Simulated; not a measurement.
InRh3N (anti-perovskite, Pm-3m) at seven volumes, PBEsol (plane waves, PAW), scaled uniformly. One row is withheld.

```json
[
 {"V (Å³/atom)": "12.210", "P (GPa)": "27.96"},
 {"V (Å³/atom)": "12.612", "P (GPa)": "?"},
 {"V (Å³/atom)": "13.015", "P (GPa)": "7.72"},
 {"V (Å³/atom)": "13.417", "P (GPa)": "0.00"},
 {"V (Å³/atom)": "13.820", "P (GPa)": "-6.46"},
 {"V (Å³/atom)": "14.222", "P (GPa)": "-11.85"},
 {"V (Å³/atom)": "14.625", "P (GPa)": "-16.34"}
]
```

Q: Fit the shown pressures and predict the withheld one.

A: Third-order Birch–Murnaghan: P = (3/2)B₀(x^(7/2) − x^(5/2))[1 + (3/4)(B′ − 4)(x − 1)] with x = (V₀/V)^(2/3). Least squares on the six rows gives V₀ = 13.417 Å³/atom, B₀ = 234.7 GPa, B′ = 4.95. At V = 12.612, x = 1.0421 and P = 16.93 GPa. The run itself gave 16.95 GPa.

The start of the workflow was typed in or built on a structure type; neither database checked (COD, Materials Project) lists it. Its standing as an ambient phase is unchecked. The cell was relaxed with PBEsol under the symmetry of its start; its stability against distortions is not shown here. The runs are spin-polarised and keep a weak ferromagnetic moment, which falls from 0.30 μB per cell at the smallest volume to 0.02 μB at the largest. This magnetic state is not proven to be the lowest.

Potentials: the earlier of the program's two PAW sets. The files were generated under PBE; for other functionals the program regenerates the frozen cores, and for LDA and PBEsol the local potential too.
